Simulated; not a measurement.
Consider the following.

Li2S:
```cif
data_Li8S4
_chemical_formula_sum 'Li8 S4'
_space_group_name_H-M_alt 'Fm-3m'
_space_group_IT_number 225
_space_group_name_Hall '-F 4 2 3'
_cell_length_a 5.56692
_cell_length_b 5.56692
_cell_length_c 5.56692
_cell_angle_alpha 90.000
_cell_angle_beta 90.000
_cell_angle_gamma 90.000
loop_
_atom_site_label
_atom_site_type_symbol
_atom_site_symmetry_multiplicity
_atom_site_Wyckoff_symbol
_atom_site_fract_x
_atom_site_fract_y
_atom_site_fract_z
_atom_site_occupancy
Li1 Li 8 c 0.25000 0.25000 0.25000 1
S1 S 4 a 0.00000 0.00000 0.00000 1
```
(The calculation used a cell of 3 atoms; values per cell refer to that cell.)

This is the LDA-relaxed structure.

Task: All from plane-wave PAW LDA, unless another level is named. Give the band gap.

Result: 3.12 eV (indirect).

Task: Give the smallest direct gap on the standard path.

Result: 4.42 eV.

Task: Give the valence-band maximum.

Result: at Γ.

The cell was relaxed with LDA under the symmetry of its start.

Potentials: the later of the program's two PAW sets.
